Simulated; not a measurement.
Sc2NS2:
```xyz
5
Lattice="3.3320 0.0000 0.0000 -1.6660 2.8856 0.0000 0.0000 0.0000 38.0000" Properties=species:S:1:pos:R:3 pbc="T T F"
S      0.0000     1.9238    16.0612
Sc     1.6660     0.9619    17.7236
N      0.0000     0.0000    19.0000
Sc     0.0000     1.9238    20.2764
S      1.6660     0.9619    21.9388
```
Free-standing layer in the xy plane with vacuum along z and no interaction between images.

Relaxed with PBE.

Question: All from DFT-PBE with PAW potentials, unless another level is named. Give the electronic character.

Answer: metallic.

Question: Next, the work function?

Answer: 6.86 eV.

Space group P-3m1 (M2XT2 MXene (fcc sites)-type). The layer was typed in or built on a layer type; whether it exists free-standing was not checked. The cell was relaxed with PBE under the symmetry of its start; its stability against distortions is not shown here. The workflow began spin-polarised and lost its moments.

Potentials: the later of the program's two PAW sets.
